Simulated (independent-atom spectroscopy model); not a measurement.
Li₆Mn₂O₅F₂: X-ray fluorescence

Material: Li₆Mn₂O₅F₂, density 3.071 g/cm³ (from a DFT-relaxed cell). Calculated with the Sherman equation for a thick sample under monochromatic light: primary fluorescence only, ideal detector. Only a fixed set of main lines is modelled (Kα, Kβ; from Sc Lℓ, Lη, Lα, Lβ1-4,6,15, Lγ1-3; from Gd Mα and Mβ, which are rough), and Siegbahn partners within 80 eV are merged at their weighted mean. Lines under 1 keV or 0.3 % are left out.

Input settings:

```yaml
task: "xrf"
elements: ["Li", "Mn", "O", "F"]
counts: [6, 2, 5, 2]
density: 3.071   # g/cm^3
photon_energy: 17.479   # keV
incidence_angle: 60   # deg
take_off_angle: 40   # deg
```

Conditions: 17.479 keV photons, incidence 60°, take-off 40° from the surface.

| energy (keV) | assignment | relative intensity | depth (μm) |
| --- | --- | --- | --- |
| 5.895 | Mn Kα1,2 | 100.0 | 37 |
| 6.490 | Mn Kβ1,3 | 16.6 | 46 |

The depth is the 1/e sampling depth of each line in this geometry.

No peak is listed for Li, O, F: its lines are not excited, lie outside the range or fall under the cut.
